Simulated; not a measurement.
Question: Each is relaxed and computed with an electronic-structure code at the r²SCAN level (PAW). Which is the only metal?
A. HfO2, P4_2/nmc (Hf on 2a, O on 4d)
B. CaAlSiH, P3m1 (Ca on 1a, Al on 1c, Si on 1b, H on 1c)
C. SiO2, I-42d (Pearson symbol tI60)
D. Hf4Co4Si7, I4/mmm (Pearson symbol tI60)

Answer: D, Hf4Co4Si7, I4/mmm (Pearson symbol tI60). Hf4Co4Si7: metal; SiO2: gap 6.49 eV (direct); CaAlSiH: gap 0.63 eV (indirect); HfO2: gap 5.27 eV (indirect). Built on a structure type that need not be the filed one of that space group: SiO2, I-42d (Pearson symbol tI60). Not the usual ambient phase: SiO2, I-42d (Pearson symbol tI60); HfO2, P4_2/nmc (Hf on 2a, O on 4d). Standing as an ambient phase not checked: Hf4Co4Si7, I4/mmm (Pearson symbol tI60); CaAlSiH, P3m1 (Ca on 1a, Al on 1c, Si on 1b, H on 1c). All cells were relaxed under the symmetry of their starts (and spin orders); stability against distortions was not tested throughout. Rows with no word on spin ran without spin polarisation. Scalar-relativistic: spin–orbit coupling is off unless named, which matters more the heavier the elements.

Potentials: the later of the program's two PAW sets.
